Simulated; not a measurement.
Geometry optimisation: input, command and trajectory.

```yaml
crystal:
  lattice:
    - [3.753181021, 0.0, 0.0]
    - [-1.8765905105, 3.2503501092, 0.0]
    - [0.0, 0.0, 15.7205503334]
  atoms:
    - { symbol: Ga, position: [0.3333333333, 0.6666666667, 0.3265134578] }
    - { symbol: Ga, position: [0.6666666667, 0.3333333333, 0.6734865422] }
    - { symbol: Ga, position: [0.6666666667, 0.3333333333, 0.8299236057] }
    - { symbol: Ga, position: [0.3333333333, 0.6666666667, 0.1700763943] }
    - { symbol: Se, position: [0.6666666667, 0.3333333333, 0.4018938201] }
    - { symbol: Se, position: [0.3333333333, 0.6666666667, 0.5981061799] }
    - { symbol: S, position: [0.3333333333, 0.6666666667, 0.9006898062] }
    - { symbol: S, position: [0.6666666667, 0.3333333333, 0.0993101938] }
    - { symbol: Li, position: [0.0, 0.0, 0.0] }
basis:
  ecutwfc: 420
kpoints:
  mp_grid: { grid: [12, 12, 2] }
hamiltonian:
  xc: pbe
  dispersion: d3bj
scf:
  occupations: { method: gaussian, width: 0.1 }
output:
  forces: true
  stress: true
  eigenvalues: true
relax:
  adjacent_minimum: "off"
  f_tol: 0.025
  max_steps: 70
  cell: { stress_tol: 0.12 }
```

```bash
dft run input.yaml --threads 2 --pin off --max-ram 5120MiB --backend cpu --events-out ev --progress --plain --runs-dir out
```

Theory: DFT PBE+D3(BJ), scalar-relativistic, plane waves, PAW.

Of 5 frames 4 are shown, positions in Å and forces in eV/Å; the SCF threshold varies from step to step. Steps run on the plane waves of an earlier cell, with a Pulay correction in the pressure. The basis is chosen afresh for the last frame, the zero of the energies, and at times for earlier ones too; energy and pressure step there, also at an unchanged geometry.

```xyz
9
Lattice="3.7532 0.0000 0.0000 -1.8766 3.2504 0.0000 0.0000 0.0000 15.7205" Properties=species:S:1:pos:R:3:forces:R:3 pbc="T T T" step=1 free_energy_over_end_meV_per_atom=0.91 pressure_GPa=0.21
Ga    0.0000    2.1669    5.1330    0.0000    0.0000    0.0731
Ga    1.8766    1.0835   10.5876    0.0000    0.0000   -0.0731
Ga    1.8766    1.0835   13.0469    0.0000    0.0000   -0.0305
Ga    0.0000    2.1669    2.6737    0.0000    0.0000    0.0305
Se    1.8766    1.0835    6.3180    0.0000    0.0000    0.0273
Se    0.0000    2.1669    9.4026    0.0000    0.0000   -0.0273
S     0.0000    2.1669   14.1593    0.0000    0.0000    0.1337
S     1.8766    1.0835    1.5612    0.0000    0.0000   -0.1337
Li    0.0000    0.0000    0.0000    0.0000    0.0000    0.0000
9
Lattice="3.7419 0.0000 0.0000 -1.8710 3.2406 0.0000 0.0000 0.0000 15.6892" Properties=species:S:1:pos:R:3:forces:R:3 pbc="T T T" step=2 free_energy_over_end_meV_per_atom=0.37 pressure_GPa=0.17
Ga    0.0000    2.1604    5.1650    0.0000    0.0000    0.0498
Ga    1.8710    1.0802   10.5242    0.0000    0.0000   -0.0498
Ga    1.8710    1.0802   12.9963    0.0000    0.0000   -0.0533
Ga    0.0000    2.1604    2.6930    0.0000    0.0000    0.0533
Se    1.8710    1.0802    6.3616    0.0000    0.0000   -0.0636
Se    0.0000    2.1604    9.3276    0.0000    0.0000    0.0636
S     0.0000    2.1604   14.1349    0.0000    0.0000    0.0846
S     1.8710    1.0802    1.5543    0.0000    0.0000   -0.0846
Li    0.0000    0.0000    0.0000    0.0000    0.0000    0.0000
9
Lattice="3.7402 0.0000 0.0000 -1.8701 3.2391 0.0000 0.0000 0.0000 15.7593" Properties=species:S:1:pos:R:3:forces:R:3 pbc="T T T" step=3 free_energy_over_end_meV_per_atom=0.04 pressure_GPa=0.03
Ga    0.0000    2.1594    5.1705    0.0000    0.0000    0.0305
Ga    1.8701    1.0797   10.5888    0.0000    0.0000   -0.0305
Ga    1.8701    1.0797   13.0657    0.0000    0.0000   -0.0173
Ga    0.0000    2.1594    2.6936    0.0000    0.0000    0.0173
Se    1.8701    1.0797    6.3667    0.0000    0.0000   -0.0247
Se    0.0000    2.1594    9.3925    0.0000    0.0000    0.0247
S     0.0000    2.1594   14.2212    0.0000    0.0000    0.0029
S     1.8701    1.0797    1.5381    0.0000    0.0000   -0.0029
Li    0.0000    0.0000    0.0000    0.0000    0.0000    0.0000
9
Lattice="3.7377 0.0000 0.0000 -1.8688 3.2369 0.0000 0.0000 0.0000 15.7885" Properties=species:S:1:pos:R:3:forces:R:3 pbc="T T T" step=5 free_energy_over_end_meV_per_atom=0.00 pressure_GPa=-0.01
Ga    0.0000    2.1580    5.1837    0.0000    0.0000    0.0170
Ga    1.8688    1.0790   10.6048    0.0000    0.0000   -0.0170
Ga    1.8688    1.0790   13.0833    0.0000    0.0000   -0.0027
Ga    0.0000    2.1580    2.7052    0.0000    0.0000    0.0027
Se    1.8688    1.0790    6.3800    0.0000    0.0000   -0.0132
Se    0.0000    2.1580    9.4085    0.0000    0.0000    0.0132
S     0.0000    2.1580   14.2464    0.0000    0.0000   -0.0060
S     1.8688    1.0790    1.5420    0.0000    0.0000    0.0060
Li    0.0000    0.0000    0.0000    0.0000    0.0000    0.0000
```

The run took 63 s on 2 threads of Intel(R) Xeon(R) Platinum 8259CL CPU @ 2.50GHz (Skylake/Cascade Lake), with other jobs on the host, peak memory 0.79 GiB.

Spin polarisation was left out, and a magnetic state may lie lower.